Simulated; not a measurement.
This Al2Ni3 structure is the end of a relaxation. The cell was found from a structure generator's guess, not taken from experiment.

The calculation used an electronic-structure code, DFT PBE, scalar-relativistic, plane waves, PAW. Cutoff 420 eV, Γ-centred mesh, Gaussian smearing, no spin polarisation.

```cif
data_structure
_symmetry_space_group_name_H-M 'P 1'
_symmetry_Int_Tables_number 1
_cell_length_a 6.9574
_cell_length_b 6.9574
_cell_length_c 6.9574
_cell_angle_alpha 154.684
_cell_angle_beta 154.684
_cell_angle_gamma 36.106
_cell_volume 61.50
loop_
_atom_site_label
_atom_site_type_symbol
_atom_site_fract_x
_atom_site_fract_y
_atom_site_fract_z
_atom_site_occupancy
Al1 Al 0.18561 0.18561 0.00000 1
Al2 Al 0.81439 0.81439 0.00000 1
Ni1 Ni 0.00000 0.00000 0.00000 1
Ni2 Ni 0.60212 0.60212 0.00000 1
Ni3 Ni 0.39788 0.39788 0.00000 1
```

Formation energies are uncorrected and refer to the elements' standard structures at the same level.

(1) Find its symmetry and describe it.

(2) How far does it lie from the elements in energy?

(3) Is it a metal?

Answers

(1) I4/mmm (No. 139). Conventional cell: a = 3.049 Å, c = 13.230 Å. Al has 5 Ni at 2.42–2.46 Å, 4 Al at 2.75 Å, 1 Ni at 2.81 Å and 4 Al at 3.05 Å; Ni on a site of symmetry 4/mmm has 2 Al at 2.46 Å, 8 Ni at 2.54 Å and 4 Ni at 3.05 Å; around Ni on a site of symmetry 4mm lie 4 Al at 2.42 Å, 4 Ni at 2.54 Å, 1 Ni at 2.70 Å, 1 Al at 2.81 Å and 4 Ni at 3.05 Å.

(2) −0.30 eV/atom. A negative formation energy is needed for stability but isn't enough: competing phases decide.

(3) Yes, bands cross the Fermi level on the 18×18×18 mesh.

The last run used an 18×18×18 mesh for its 5-atom cell and Gaussian smearing of 0.10 eV. Trial moments died out on the coarse mesh, so the last step has no spin; another magnetic start might hold. A structure relaxed within its symmetry needn't be a true minimum.

Wall time of the runs with 5 atoms in the input, where recorded: PBE single point, 17 s; PBE cell relaxation (2 runs), 83 s to 2.8 min each. They ran on 4 threads of Intel Xeon at 2.5 GHz (Skylake/Cascade Lake). Launch command: `dft run input.yaml --threads 4 --pin off --max-ram 8192MiB --backend cpu --events-out ev --progress --plain --runs-dir out`. This isn't a like-for-like benchmark. The hosts were shared with other jobs. The program was a development build.
